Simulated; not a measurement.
NbP in space group I4_1md (No. 109; Nb on 4a, P on 4a), PBEsol (plane waves, PAW), all energies at zero smearing, with the estimated change up to a 700 eV cutoff added, with one set of potentials and settings (totals compare only within such a set). Cell of 4 atoms (2 Nb, 2 P): -10475.471 eV.

```
element             reference phase  E (eV/atom)
-------  --------------------------  -----------
Nb       Im-3m, 1 atoms in the cell   -4495.4840
P         Cmce, 4 atoms in the cell    -740.0363
```

Formation energy per atom, worked out: (-10475.471 − 2×(-4495.4840) − 2×(-740.0363))/4 = -1.107 eV/atom (-107 kJ per mol of atoms), at 0 K, without zero-point energy or fitted corrections.

The cell was relaxed with PBEsol under the symmetry of its start; of distortions, only those at the zone centre were tested. No spin polarisation was allowed. The references are the lowest solids computed at this level, not always the standard phases.

Potentials: the earlier of the program's two PAW sets. The files were generated under PBE; for other functionals the program regenerates the frozen cores, and for LDA and PBEsol the local potential too.
